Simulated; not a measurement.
Structure from Materials Project entry mp-1217906 (possibly hypothetical), not relaxed further.

An input for TaOs3 and the output that it gave: DFT, PBE, all-electron LAPW, scalar-relativistic.

Command: `dft run input.yaml --threads 1 --pin off --max-ram 4096MiB --backend cpu --events-out ev --progress --plain --runs-dir out` The run took 13 min on 1 thread of Arm Neoverse V2 (shared host), peak memory 1.6 GiB.

```yaml
crystal:
  lattice:
    - [2.7876457811, 0.0, 0.0]
    - [-1.3938228906, 2.4141720632, 0.0]
    - [0.0, 0.0, 9.086987]
  atoms:
    - { symbol: Ta, position: [0.6666666667, 0.3333333333, 0.0] }
    - { symbol: Os, position: [0.6666666667, 0.3333333333, 0.5] }
    - { symbol: Os, position: [0.3333333333, 0.6666666667, 0.264786] }
    - { symbol: Os, position: [0.3333333333, 0.6666666667, 0.735214] }
kpoints:
  mp_grid: { grid: [17, 17, 5] }
  band_path:
    path:
      - [0.0, 0.0, 0.0]
      - [0.5, 0.0, 0.0]
      - [0.3333333333, 0.3333333333, 0.0]
      - [0.0, 0.0, 0.0]
      - [0.0, 0.0, 0.5]
      - [0.5, 0.0, 0.5]
      - [0.3333333333, 0.3333333333, 0.5]
      - [0.0, 0.0, 0.5]
      - [0.5, 0.0, 0.5]
    npoints: 14
scf:
  occupations: { method: fermi_dirac, width: 0.03 }
hamiltonian:
  xc: pbe
  pseudopotentials: { kind: all_electron, lapw: { basis_error: 0.0005 } }
output:
  forces: true
  stress: true
  eigenvalues: true
  populations: true
  dos: { projected: true, de: 0.2, e_range: [-14, 8] }
```

The log:

```
Ta: projections on atomic orbitals take those of the free atom 1s2 2s2 2p6 3s2 3p6 3d10 4s2 4p6 4d10 4f14 5s2 5p6 5d3 6s2, of charge +0.00 (hamiltonian.pseudopotentials.projection_atoms)
Os: projections on atomic orbitals take those of the free atom 1s2 2s2 2p6 3s2 3p6 3d10 4s2 4p6 4d10 4f14 5s2 5p6 5d6 6s2, of charge +0.00 (hamiltonian.pseudopotentials.projection_atoms)
LAPW: plane waves up to 9.135 Å⁻¹, error target 5.0e-4 eV per atom; small_component_spin mean_spin; Ta in spheres of 1.368 Å, 43 of its electrons in bands, Dirac shells []; Os in spheres of 1.338 Å, 46 of its electrons in bands, Dirac shells []
Engine: dft
Pseudopotentials: kind: all_electron
Pseudopotential: Ta, LAPW, valence charge 43, Koelling and Harmon's equation, gaussian nucleus
Pseudopotential: Os, LAPW, valence charge 46, Koelling and Harmon's equation, gaussian nucleus
Functional definition: PBE
  parameter kappa = 0.804
  parameter beta = 0.06672455060314922
  exchange = pbe_x(kappa = kappa, mu = beta*pi^2/3)
  correlation = pbe_c(beta = beta)
Crystal: 4 atoms, lattice volume = 61.154 Å³
Basis set: ecut = 317.94429542569105 eV, 753 PW (Γ), exchange–correlation at level 2
Bands: 109, of which v1, the nominal top of the filled ones, is band 91 counted from 1 (90 counted from 0)
Symmetry: 12 space group operations
Space group: P-6m2 (ITA 187), of the structure as read, at distance tolerance 3.9e-5 Å
k-points: 99 of 1445 (time reversal used)
Non-local potential: Ta, projectors of the file, none
Non-local potential: Os, projectors of the file, none
Initial density: superposition of atomic densities (chi_scale 0.1, normalization cell, long waves of neutral atoms (reshape's long-wave potential 3.94 eV rms, cloud 3.14 Å wide))
Initial wavefunctions: plane waves of lowest kinetic energy (no species holds an atomic orbital)
Functional: x = pbe(κ = 0.804, μ = 0.2195149727645171), c = pbe(β = 0.06672455060314922)
iter 1 solved again at ethr=3.11e-3 eV; its pass at ethr=1.00e-1 eV (dr2=5.62e0 eV) is discarded
SCF iter   1: F=—  HF=-1832847.674645 eV  |F-HF|=—  |Δ(HF+E_count)|=         —  Δρ=4.11e-2  dr2=5.62e0  ethr=3.11e-3  ⟨swp⟩=2.0  Hψ=62818  notcnv=0
preconditioner: auto → Kerker (q_TF=auto, 3.269 Å⁻¹)  [metal: Δε(μ)=0.029 eV  Ē_g=38.421 eV  σ=0.030 eV  W_gap=0.24  n_scr=38 (ndim 8)  ℏωp=49.6 eV  f_vac=0.000  D(μ)=1.69/eV (n_scr^D=6)]
iter 2 solved again at ethr=1.77e-4 eV; its pass at ethr=3.11e-3 eV (dr2=3.20e-1 eV) is discarded
SCF iter   2: F=—  HF=-1832846.867271 eV  |F-HF|=—  |Δ(HF+E_count)|=   8.07e-1  Δρ=1.68e-2  dr2=3.20e-1  ethr=1.77e-4  ⟨swp⟩=2.0  Hψ=53478  notcnv=0
SCF iter   3: F=—  HF=-1832846.786230 eV  |F-HF|=—  |Δ(HF+E_count)|=   8.10e-2  Δρ=1.40e-2  dr2=4.58e-1  ethr=1.77e-4  ⟨swp⟩=2.0  Hψ=33093  notcnv=0
SCF iter   4: F=—  HF=-1832846.777258 eV  |F-HF|=—  |Δ(HF+E_count)|=         —  Δρ=1.00e-2  dr2=1.55e-1  ethr=1.77e-4  ⟨swp⟩=2.0  Hψ=29250  notcnv=0
the basis was enlarged: its passes take 1.4 MiB over the memory plan, 1 of 1 planned eigensolver slots
SCF iter   5: F=—  HF=-1832846.757439 eV  |F-HF|=—  |Δ(HF+E_count)|=   1.98e-2  Δρ=5.54e-3  dr2=7.19e-2  ethr=8.54e-5  ⟨swp⟩=2.0  Hψ=29045  notcnv=0
SCF iter   6: F=—  HF=-1832846.754864 eV  |F-HF|=—  |Δ(HF+E_count)|=   2.58e-3  Δρ=2.08e-3  dr2=1.49e-2  ethr=3.97e-5  ⟨swp⟩=2.0  Hψ=31003  notcnv=0
SCF iter   7: F=—  HF=-1832846.753938 eV  |F-HF|=—  |Δ(HF+E_count)|=   9.26e-4  Δρ=1.11e-3  dr2=1.15e-3  ethr=8.22e-6  ⟨swp⟩=2.0  Hψ=31486  notcnv=0
SCF iter   8: F=—  HF=-1832846.753935 eV  |F-HF|=—  |Δ(HF+E_count)|=   2.83e-6  Δρ=6.05e-4  dr2=4.99e-4  ethr=6.34e-7  ⟨swp⟩=2.0  Hψ=31485  notcnv=0
SCF iter   9: F=—  HF=-1832846.753899 eV  |F-HF|=—  |Δ(HF+E_count)|=   3.57e-5  Δρ=2.74e-4  dr2=8.66e-5  ethr=2.76e-7  ⟨swp⟩=2.0  Hψ=31484  notcnv=0
SCF iter  10: F=—  HF=-1832846.753900 eV  |F-HF|=—  |Δ(HF+E_count)|=   6.99e-7  Δρ=1.05e-4  dr2=4.04e-5  ethr=4.78e-8  ⟨swp⟩=2.0  Hψ=31484  notcnv=0
SCF iter  11: F=—  HF=-1832846.753892 eV  |F-HF|=—  |Δ(HF+E_count)|=   8.10e-6  Δρ=4.80e-5  dr2=5.06e-6  ethr=2.23e-8  ⟨swp⟩=2.0  Hψ=31484  notcnv=0
SCF iter  12: F=—  HF=-1832846.753892 eV  |F-HF|=—  |Δ(HF+E_count)|=   1.67e-7  Δρ=3.47e-5  dr2=2.00e-6  ethr=2.80e-9  ⟨swp⟩=2.0  Hψ=31484  notcnv=0
SCF iter  13: F=—  HF=-1832846.753892 eV  |F-HF|=—  |Δ(HF+E_count)|=   1.33e-7  Δρ=8.66e-6  dr2=1.84e-7  ethr=1.11e-9  ⟨swp⟩=2.0  Hψ=31484  notcnv=0
SCF iter  14: F=-1832846.753892 eV  HF=-1832846.753892 eV  |F-HF|=3.17e-8  |Δ(HF+E_count)|=   1.54e-8  Δρ=5.31e-6  dr2=1.56e-8  ethr=1.01e-10  ⟨swp⟩=2.0  Hψ=31487  notcnv=0
SCF 1 converged in 14 iterations: F = -1832846.753892 eV  dr2 = 1.56e-8
NSCF: frozen V_eff on 113 k-points
SCF converged after 14 iterations
Free energy (F): -1832846.753892 eV
Harris-Foulkes:  -1832846.753892 eV  (|F-HF|=3.17e-8)
Internal energy: -1832846.747302 eV  (E = F + TS)
E sigma→0 (E₀):  -1832846.750597 eV
Entropy (-TS):   -0.006590 eV (-1.647 meV/atom)
Fermi energy:    29.643252 eV
--- Per-component energies (eV) ---
  E_band       = -19592.252307
  E_kinetic    = 2061870.643077
  E_xc         = -36400.017528
  E_electrostatic = -3858317.372851  (all electrons and nuclei)
  E_smearing   = -0.006590  (= −TS)
  E_closure    = 0.000000  (closes the sum)
  E_atoms      = -1832804.103464  (free atoms, spherical and without spin; not in F)
  Σ components = -1832846.753892   (vs F -1832846.753892, Δ=0.00e0)
  Basis errors (estimates in eV, not in F): energy 1.3e-4 per atom: plane waves 1.1e-4 (5.6e-5 summed), levels above the bands 1.2e-220, relativity 3.7e-8, radial functions 2.3e-5, core shells 5.4e-8; eigenvalues (radial functions only) 1.9e-6; not estimated: angular momenta, meshes, grids; target (lapw.basis_error) 5.0e-4; muffin-tin radii Ta 1.368 Å, Os 1.338 Å
--- Forces (eV/Å), atoms counted from 1 ---
  atom   1  Ta    -0.00000000     0.00000000     0.00000000
  atom   2  Os    -0.00000000     0.00000000     0.00000000
  atom   3  Os     0.00000000    -0.00000000     0.15706255
  atom   4  Os     0.00000000    -0.00000000    -0.15706255
  max |Σ_I F_I| component: 8.33e-17 eV/Å
--- Stress (GPa, compression-positive) ---
       -1.498274       0.000000       0.000000
        0.000000      -1.498274      -0.000000
        0.000000      -0.000000      -0.721044
  P = ⅓ Tr σ = -1.2392 GPa (-12.392 kbar)
--- Band table (eV; the first three rows and the last of 99) ---
  k-point 0: bands = ["-436.4550", "-436.4550", "-436.4423", "-436.0858", "-436.0858", "-436.0851", "-436.0851", "-436.0851", "-436.0851", "-365.0622", "-365.0583", "-365.0583", "-237.9879", "-237.9879", "-237.9832", "-237.9695", "-237.9695", "-237.6182", "-237.6182", "-237.6182", "-237.6182", "-237.6162", "-237.6162", "-237.6078", "-237.6078", "-237.6078", "-237.6078", "-186.6210", "-186.6210", "-186.6062", "-186.6062", "-186.6033", "-56.9589", "-56.5828", "-56.5782", "-37.7890", "-17.5524", "-17.5383", "-17.5369", "-17.5285", "-17.5285", "-17.5274", "-17.5274", "-17.1811", "-17.1806", "-17.1686", "-17.1686", "-17.1681", "-17.1681", "-17.1656", "-17.1655", "-17.1630", "-17.1630", "-17.1629", "-17.1629", "-17.1620", "-17.1620", "-16.6507", "-16.0719", "-16.0719", "-16.0268", "-15.7664", "-15.6863", "-15.6863", "-15.6745", "-15.6745", "-4.4405", "-3.6009", "-3.6009", "10.4539", "10.4799", "10.4843", "10.4843", "10.5202", "10.5202", "10.5772", "19.5564", "21.8025", "22.0405", "23.1262", "26.5458", "26.5892", "26.5892", "26.8796", "26.8796", "27.0110", "27.5099", "27.5099", "27.9821", "28.8272", "28.8272", "29.7741", "29.7741", "29.8467", "31.1558", "31.1558", "31.2871", "31.2871", "34.5038", "34.5038", "38.6594", "42.4498", "42.5823", "42.9515", "44.1641", "46.2322", "46.4067", "46.6606", "48.7145"]
  k-point 1: bands = ["-436.4550", "-436.4550", "-436.4423", "-436.0858", "-436.0858", "-436.0851", "-436.0851", "-436.0851", "-436.0851", "-365.0622", "-365.0583", "-365.0583", "-237.9879", "-237.9879", "-237.9832", "-237.9695", "-237.9695", "-237.6182", "-237.6182", "-237.6182", "-237.6182", "-237.6162", "-237.6162", "-237.6078", "-237.6078", "-237.6078", "-237.6078", "-186.6210", "-186.6210", "-186.6062", "-186.6062", "-186.6033", "-56.9589", "-56.5828", "-56.5782", "-37.7890", "-17.5524", "-17.5383", "-17.5369", "-17.5285", "-17.5285", "-17.5274", "-17.5274", "-17.1811", "-17.1806", "-17.1686", "-17.1686", "-17.1681", "-17.1681", "-17.1656", "-17.1655", "-17.1630", "-17.1630", "-17.1629", "-17.1629", "-17.1620", "-17.1620", "-16.6503", "-16.0719", "-16.0719", "-16.0286", "-15.7651", "-15.6863", "-15.6863", "-15.6745", "-15.6745", "-4.4406", "-3.6009", "-3.6009", "10.4539", "10.4799", "10.4843", "10.4843", "10.5202", "10.5202", "10.5772", "19.6405", "21.3863", "22.2663", "23.2196", "26.5844", "26.5844", "26.7002", "26.8832", "26.8832", "27.0811", "27.5042", "27.5042", "27.9533", "28.8374", "28.8374", "29.5550", "29.8525", "29.8525", "30.8454", "30.8454", "31.5075", "31.5075", "34.5194", "34.5194", "39.1262", "42.1010", "42.6897", "42.9797", "44.0345", "45.5377", "45.9221", "47.7833", "48.3552"]
  k-point 2: bands = ["-436.4550", "-436.4550", "-436.4423", "-436.0858", "-436.0858", "-436.0851", "-436.0851", "-436.0851", "-436.0851", "-365.0622", "-365.0583", "-365.0583", "-237.9879", "-237.9879", "-237.9832", "-237.9695", "-237.9695", "-237.6182", "-237.6182", "-237.6182", "-237.6182", "-237.6162", "-237.6162", "-237.6078", "-237.6078", "-237.6078", "-237.6078", "-186.6210", "-186.6210", "-186.6062", "-186.6062", "-186.6033", "-56.9589", "-56.5828", "-56.5782", "-37.7890", "-17.5525", "-17.5383", "-17.5369", "-17.5285", "-17.5285", "-17.5274", "-17.5274", "-17.1811", "-17.1806", "-17.1686", "-17.1686", "-17.1681", "-17.1681", "-17.1656", "-17.1655", "-17.1630", "-17.1630", "-17.1629", "-17.1629", "-17.1620", "-17.1620", "-16.6496", "-16.0719", "-16.0719", "-16.0314", "-15.7630", "-15.6863", "-15.6863", "-15.6745", "-15.6745", "-4.4406", "-3.6009", "-3.6009", "10.4539", "10.4799", "10.4843", "10.4843", "10.5202", "10.5202", "10.5772", "19.8243", "20.9366", "22.3766", "23.3488", "26.5774", "26.5774", "26.8874", "26.8874", "26.9564", "27.2962", "27.4972", "27.4972", "27.9177", "28.8485", "28.8485", "28.9816", "30.0891", "30.0891", "30.4465", "30.4465", "31.6554", "31.6554", "34.5443", "34.5443", "40.2993", "41.6500", "42.3527", "42.4705", "44.0922", "45.0584", "46.2060", "47.9447", "48.2818"]
  k-point 98: bands = ["-436.4550", "-436.4550", "-436.4423", "-436.0858", "-436.0858", "-436.0851", "-436.0851", "-436.0851", "-436.0851", "-365.0622", "-365.0583", "-365.0583", "-237.9879", "-237.9879", "-237.9832", "-237.9695", "-237.9695", "-237.6182", "-237.6182", "-237.6182", "-237.6182", "-237.6161", "-237.6161", "-237.6078", "-237.6078", "-237.6078", "-237.6078", "-186.6210", "-186.6210", "-186.6062", "-186.6062", "-186.6033", "-56.9048", "-56.5331", "-56.5331", "-37.6315", "-17.5512", "-17.5433", "-17.5334", "-17.5332", "-17.5324", "-17.5260", "-17.5250", "-17.1750", "-17.1750", "-17.1735", "-17.1735", "-17.1720", "-17.1706", "-17.1694", "-17.1694", "-17.1640", "-17.1639", "-17.1633", "-17.1632", "-17.1600", "-17.1598", "-16.6013", "-16.5064", "-16.4738", "-16.1338", "-16.1081", "-16.0435", "-15.9500", "-15.9187", "-15.8334", "-4.7124", "-4.5327", "-4.1818", "10.4755", "10.4839", "10.4906", "10.4953", "10.5024", "10.5173", "10.5446", "23.9297", "24.2229", "24.6945", "24.7961", "25.0712", "25.7056", "25.7393", "26.2008", "26.8137", "26.8297", "27.6840", "28.1418", "28.5387", "29.5296", "30.6609", "31.2704", "31.4563", "31.8047", "32.0294", "33.5797", "35.4278", "35.6384", "36.7409", "37.5595", "38.1028", "39.4181", "40.7574", "41.0915", "41.7894", "42.5978", "42.9621", "44.1377", "46.4955"]
--- Löwdin populations: 4 sites ---
  site symbol       q [e]
     0     Ta     72.9634
     1     Os     75.7968
     2     Os     75.8093
     3     Os     75.8093
  spilling = 0.002064 (of n_electrons = 301.000000)
```

Spin polarisation is left out, and whether a magnetic state lies lower isn't shown here.
